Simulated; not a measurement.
An unnamed-code run. Input:

Unnamed-code input:
```yaml
crystal:
  lattice:
    - [0.0, 1.9149570352, 1.9149570352]
    - [1.9149570352, 0.0, 1.9149570352]
    - [1.9149570352, 1.9149570352, 0.0]
  atoms:
    - { symbol: Ir, position: [0.0, 0.0, 0.0] }
kpoints:
  mp_grid: { grid: [18, 18, 18] }
basis: { xc_grid: 2 }
hamiltonian:
  xc: pbesol
  pseudopotentials: { kind: paw }
scf:
  occupations: { method: gaussian, width: 0.1 }
relax:
  f_tol: 0.002
  max_steps: 60
  cell: { stress_tol: 0.015 }
output: { eigenvalues: true }
```

Output (shortened):

```
Relaxation: its limit of steps is 60 (relax.max_steps)
Pseudopotentials: kind: paw
Pseudopotential: Ir, paw, valence charge 17
Functional definition: PBEsol
Crystal: 1 atoms, lattice volume = 14.045 Å³
Basis set: ecut = 420 eV, 283 PW (Γ), exchange–correlation on 40×40×40 points (8 copies of the dense FFT grid, shifted against one another)
Bands: 13, of which v1, the nominal top of the filled ones, is band 9 counted from 1 (8 counted from 0)
Symmetry: 48 space group operations
Space group: Fm-3m (ITA 225), of the structure as read, at distance tolerance 2.4e-5 Å
k-points: 195 of 5832
PAW frozen core: Ir, regenerated for the run's functional, and the local potential with it
Initial wavefunctions: pseudopotential atomic-orbital guess
Eigensolver: davidson
Functional: x = pbesol(κ = 0.804, μ = 0.12345679012345678), c = pbesol(β = 0.046)
SCF iter   1: F=—  HF=-11799.038730 eV  |F-HF|=—  |Δ(HF+E_count)|=         —  Δρ=5.49e-3  dr2=1.74e-3  ethr=1.77e-3  ⟨swp⟩=5.0  Hψ=12735  notcnv=0
all-band conjugate gradients solve this SCF's bands
preconditioner: auto → none
SCF iter   2: F=—  HF=-11799.038316 eV  |F-HF|=—  |Δ(HF+E_count)|=   4.14e-4  Δρ=2.31e-3  dr2=1.11e-4  ethr=1.02e-5  ⟨swp⟩=2.4  Hψ=5208  notcnv=0
SCF iter   3: F=—  HF=-11799.038439 eV  |F-HF|=—  |Δ(HF+E_count)|=   1.22e-4  Δρ=9.80e-4  dr2=1.94e-5  ethr=6.53e-7  ⟨swp⟩=1.0  Hψ=2474  notcnv=0
SCF iter   4: F=—  HF=-11799.038465 eV  |F-HF|=—  |Δ(HF+E_count)|=   2.61e-5  Δρ=3.88e-5  dr2=6.46e-8  ethr=1.14e-7  ⟨swp⟩=2.0  Hψ=3294  notcnv=0
iter 5 did not close the SCF: its close was put off for the readings that it lacked (scf_convergence_deferred on its scf_iter line)
SCF iter   5: F=-11799.038465 eV  HF=-11799.038465 eV  |F-HF|=2.10e-9  |Δ(HF+E_count)|=   2.12e-8  Δρ=4.61e-6  dr2=2.78e-9  ethr=3.80e-10  ⟨swp⟩=2.6  Hψ=3927  notcnv=0
SCF iter   6: F=-11799.038465 eV  HF=-11799.038465 eV  |F-HF|=1.82e-12  |Δ(HF+E_count)|=  9.59e-10  Δρ=4.95e-7  dr2=1.12e-11  ethr=1.63e-11  ⟨swp⟩=2.9  Hψ=8144  notcnv=0
SCF 1 converged in 6 iterations: F = -11799.038465 eV  dr2 = 1.12e-11
relax step   1: F+E_penalty+E_count = -11799.03846479 eV  Δ(F+E_penalty+E_count) = +0.000e0 eV  max|allowed force component| = 0.000e0 eV/Å  Δτ_max = 0.0000 Å  P = +0.104 GPa  Ω = 14.045 Å³  (6 SCF iters, dr2 threshold 1.00e-7 eV, accepted)
density extrapolation: transplant  |δρ|_rms = 3.755e-2 e/Å³  SAD shift = 1.143e-3 e/Å³
Crystal: 1 atoms, lattice volume = 14.055 Å³
Initial density: handed on by an earlier stage of this run
Initial wavefunctions: those handed on with the density
iter 1 solved again at ethr=4.02e-10 eV; its pass at ethr=3.10e-3 eV (dr2=6.84e-8 eV) is discarded
SCF iter   1: F=—  HF=-11799.038458 eV  |F-HF|=—  |Δ(HF+E_count)|=         —  Δρ=3.33e-5  dr2=8.19e-8  ethr=4.02e-10  ⟨swp⟩=2.6  Hψ=16980  notcnv=0
preconditioner: auto → none
SCF iter   2: F=-11799.038458 eV  HF=-11799.038458 eV  |F-HF|=6.24e-9  |Δ(HF+E_count)|=   1.29e-7  Δρ=1.46e-5  dr2=7.64e-9  ethr=1.59e-10  ⟨swp⟩=2.2  Hψ=8426  notcnv=0
SCF 2 converged in 2 iterations: F = -11799.038458 eV  dr2 = 7.64e-9
relax step   2: F+E_penalty+E_count = -11799.03845761 eV  Δ(F+E_penalty+E_count) = +7.183e-6 eV  max|allowed force component| = 0.000e0 eV/Å  Δτ_max = 0.0000 Å  P = -0.185 GPa  Ω = 14.055 Å³  energy of the carried Pulay correction = -4.534e-6 eV  (2 SCF iters, dr2 threshold 2.70e-8 eV, rejected (line search))
density extrapolation: transplant  |δρ|_rms = 3.754e-2 e/Å³  SAD shift = 7.317e-4 e/Å³
Crystal: 1 atoms, lattice volume = 14.048 Å³
iter 1 solved again at ethr=1.08e-10 eV; its pass at ethr=3.10e-3 eV (dr2=1.84e-8 eV) is discarded
SCF iter   1: F=—  HF=-11799.038465 eV  |F-HF|=—  |Δ(HF+E_count)|=         —  Δρ=1.41e-5  dr2=2.69e-8  ethr=1.08e-10  ⟨swp⟩=3.4  Hψ=17593  notcnv=0
preconditioner: auto → none
SCF iter   2: F=—  HF=-11799.038464 eV  |F-HF|=—  |Δ(HF+E_count)|=   1.35e-7  Δρ=2.58e-6  dr2=3.25e-10  ethr=1.08e-10  ⟨swp⟩=2.2  Hψ=3836  notcnv=0
SCF iter   3: F=—  HF=-11799.038464 eV  |F-HF|=—  |Δ(HF+E_count)|=    0.00e0  Δρ=1.16e-6  dr2=5.00e-11  ethr=1.91e-12  ⟨swp⟩=2.7  Hψ=4063  notcnv=0
SCF iter   4: F=-11799.038464 eV  HF=-11799.038464 eV  |F-HF|=1.82e-12  |Δ(HF+E_count)|=  3.27e-11  Δρ=4.89e-8  dr2=7.65e-14  ethr=1.00e-12  ⟨swp⟩=3.9  Hψ=10091  notcnv=0
SCF 3 converged in 4 iterations: F = -11799.038464 eV  dr2 = 7.65e-14
relax step   3: F+E_penalty+E_count = -11799.03846439 eV  Δ(F+E_penalty+E_count) = +4.056e-7 eV  max|allowed force component| = 0.000e0 eV/Å  Δτ_max = 0.0000 Å  P = +0.000 GPa  Ω = 14.048 Å³  energy of the carried Pulay correction = -1.632e-6 eV  (4 SCF iters, accepted)
Crystal: 1 atoms, lattice volume = 14.048 Å³
Initial wavefunctions: pseudopotential atomic-orbital guess (no wavefunctions were taken with the density)
iter 1 solved again at ethr=6.34e-8 eV; its pass at ethr=3.10e-3 eV (dr2=1.08e-5 eV) is discarded
SCF iter   1: F=—  HF=-11799.038466 eV  |F-HF|=—  |Δ(HF+E_count)|=         —  Δρ=9.61e-7  dr2=5.15e-11  ethr=6.34e-8  ⟨swp⟩=3.1  Hψ=19238  notcnv=0
preconditioner: auto → none
SCF iter   2: F=—  HF=-11799.038466 eV  |F-HF|=—  |Δ(HF+E_count)|=   3.62e-7  Δρ=6.41e-7  dr2=3.31e-11  ethr=3.03e-13 (applied; sched 1.00e-12)  ⟨swp⟩=3.2  Hψ=5667  notcnv=0
SCF iter   3: F=—  HF=-11799.038466 eV  |F-HF|=—  |Δ(HF+E_count)|=  1.09e-11  Δρ=3.74e-7  dr2=6.24e-12  ethr=1.95e-13 (applied; sched 1.00e-12)  ⟨swp⟩=2.2  Hψ=3453  notcnv=0
SCF iter   4: F=—  HF=-11799.038466 eV  |F-HF|=—  |Δ(HF+E_count)|=  1.82e-12  Δρ=8.98e-8  dr2=9.15e-13  ethr=3.67e-14 (applied; sched 1.00e-12)  ⟨swp⟩=2.1  Hψ=3484  notcnv=0
SCF iter   5: F=-11799.038466 eV  HF=-11799.038466 eV  |F-HF|=3.64e-12  |Δ(HF+E_count)|=  3.64e-12  Δρ=3.23e-8  dr2=1.09e-13  ethr=1.00e-12  ⟨swp⟩=4.0  Hψ=7554  notcnv=0
SCF 4 converged in 5 iterations: F = -11799.038466 eV  dr2 = 1.09e-13
relax step   4: F+E_penalty+E_count = -11799.03846581 eV  Δ(F+E_penalty+E_count) = -1.424e-6 eV  max|allowed force component| = 0.000e0 eV/Å  Δτ_max = 0.0000 Å  P =  0.000 GPa  Ω = 14.048 Å³  stress off target by 1.97e-4 GPa  SCF on the basis re-selected at this cell (its energy is not comparable with the rows above)  (5 SCF iters)
basis re-selected at this cell: Δ(F+E_penalty+E_count) = -1.424e-6 eV, ΔP =  0.000 GPa vs the last step
SCF converged after 5 iterations
Stability not checked (too_few_readings)
Free energy (F): -11799.038466 eV
Harris-Foulkes:  -11799.038466 eV  (|F-HF|=3.64e-12)
Internal energy: -11799.033491 eV  (E = F + TS)
E sigma→0 (E₀):  -11799.035978 eV
Entropy (-TS):   -0.004975 eV (-4.975 meV/atom)
Fermi energy:    25.919990 eV
--- Per-component energies (eV) ---
  E_band       = -82.141553
  E_kinetic    = 623.502254
  E_local      = -1058.032735  (includes V_loc(G=0)·N_el)
  E_nonlocal   = 75.806657
  E_hartree    = 405.512069
  E_xc         = -266.683593
  E_vxc        = -299.939977  (∫ρ·V_xc dr)
  E_paw        = -9088.723573  (= ΣΔE_a)
  E_vpaw       = -234.501954  (= ΣTr[D̂ρ^β])
  E_aug_tail   = 0.000051  (compensation charges beyond the density's cutoff)
  E_ewald      = -2490.679906
  E_core_change = 0.265285  (= ΣΔE_core)
  E_smearing   = -0.004975  (= −TS)
  E_closure    =  0.000000  (closes the sum)
  Σ components = -11799.038466   (vs F -11799.038466, Δ=0.00e0)
  [band-id]    e_kinetic+e_local+e_nonlocal+2·e_hartree+e_vxc+e_vpaw+e_augmentation_tail = -82.141566   (vs E_band -82.141553, Δ=-1.29e-5)
--- Forces (eV/Å), atoms counted from 1 ---
  atom   1  Ir     0.00000000     0.00000000     0.00000000
  max |Σ_I F_I| component: 0.0 eV/Å
--- Stress (GPa, compression-positive) ---
       -0.000197       0.000000       0.000000
        0.000000      -0.000197       0.000000
        0.000000       0.000000      -0.000197
  P = ⅓ Tr σ = -0.0002 GPa (-0.002 kbar)
  The stress holds the Pulay correction. Without it, at fixed plane waves, as pw.x and ABINIT print it: P = -0.0693 GPa
  The stress includes an estimate of the error left by incomplete SCF convergence (largest component 0.0001 GPa).
--- Band table (eV; the first three rows and the last of 195) ---
  k-point 0: bands = ["-67.0352", "-23.4768", "-23.4768", "-23.4768", "14.6251", "21.9357", "21.9357", "21.9357", "24.6838", "24.6838", "39.4277", "44.9679", "44.9679"]
  k-point 1: bands = ["-67.0331", "-23.5023", "-23.4803", "-23.4803", "14.7647", "21.8595", "21.9963", "21.9963", "24.6431", "24.6431", "39.6713", "44.3150", "45.2011"]
  k-point 2: bands = ["-67.0272", "-23.5755", "-23.4903", "-23.4903", "15.1688", "21.6643", "22.1551", "22.1551", "24.5539", "24.5539", "40.3408", "42.9852", "45.8816"]
  k-point 194: bands = ["-66.9443", "-24.0542", "-23.9734", "-23.7858", "19.4501", "20.4211", "21.4904", "24.1513", "27.4019", "34.0726", "34.2484", "35.5292", "39.2273"]
  band table: 13 of 13 bands, residual norms ≤ 1.0e-3 eV
--- Relaxed structure (3 steps of the walk, 2 accepted, 1 SCFs on fresh bases) ---
  F+E_penalty+E_count = -11799.03846581 eV   max|allowed force component| = 0.000e0 eV/Å   (the final SCF, on the basis selected at the relaxed cell)
to start a new deck from the relaxed geometry:
  cell:  # Å, volume = 14.0483 Å³
    - [0.0, 1.9151288985501875, 1.9151288985501875]
    - [1.9151288985501875, 0.0, 1.9151288985501875]
    - [1.9151288985501875, 1.9151288985501875, 0.0]
  atoms:
    - { symbol: Ir, position: [0.0, 0.0, 0.0] }
```

Cost: roughly 10 core-seconds on shared cores.

The PBEsol relaxation kept the symmetry of its start. The run is not spin-polarised. Spin–orbit coupling is left out wherever it is not named.

Potentials: the later of the program's two PAW sets.

The unnamed code is a plane-wave DFT program.
